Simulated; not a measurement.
An input:

Input:
```yaml
crystal:
  lattice:
    - [0.0, 2.1898589457, 2.1898589457]
    - [2.1898589457, 0.0, 2.1898589457]
    - [2.1898589457, 2.1898589457, 0.0]
  atoms:
    - { symbol: Si, position: [0.25, 0.25, 0.25] }
    - { symbol: C, position: [0.0, 0.0, 0.0] }
kpoints:
  mp_grid: { grid: [11, 11, 11] }
basis: { xc_grid: 2 }
hamiltonian:
  xc: pbe
  pseudopotentials: { paw: { folder: ./paw }, kind: paw }
scf:
  occupations: { method: gaussian, width: 0.01 }
relax:
  f_tol: 0.01
  max_steps: 60
  cell: { stress_tol: 0.03 }
output: { eigenvalues: true }
```

Problem. How many symmetry operations and irreducible k-points will the run report?

Solution. 24 operations, 56 of 1331 k-points.

Problem. With a cutoff of 420 eV, how many plane waves at Γ?

Solution. 411.

It took roughly 1.7 core-seconds on shared server cores.

Space group F-43m (zinc blende). The PBE relaxation kept the symmetry of its start.

Potentials: the earlier of the program's two PAW sets.

The program is a plane-wave DFT code.
